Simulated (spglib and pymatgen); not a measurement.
LiNbO2 in P6₃/mmc

Space group P6₃/mmc (No. 194); a = b = 2.9218 Å, c = 10.4510 Å, α = β = 90.00°, γ = 120.00°

```
atom  site  symmetry       x       y       z
----  ----  --------  ------  ------  ------
Li      2a      -3m.  0.0000  0.0000  0.0000
Nb      2d      -6m2  0.6667  0.3333  0.2500
O       4f       3m.  0.3333  0.6667  0.1218
```

All O atoms are moved by 0.15 Å along [001], the rest is kept.

### Question
Give the symmetry of the changed crystal and its independent sites.

### Answer
Hexagonal, point group 6mm (order 12, from 24), Pearson symbol hP8. (No energy is implied.) Sites in one of the equivalent settings:

Space group P6₃mc (No. 186); a = 2.922 Å, b = 2.922 Å, c = 10.451 Å, α = 90.00°, β = 90.00°, γ = 120.00°

```csv
atom,site,symmetry,x,y,z
Li,2a,3m.,0.0000,0.0000,0.0000
Nb,2b,3m.,0.6667,0.3333,0.2500
O,2b,3m.,0.3333,0.6667,0.1362
O,2b,3m.,0.3333,0.6667,0.3925
```

Coordinates from mp-3924 of the Materials Project (computed, not measured). Worked out with spglib and pymatgen to 0.01 Å.
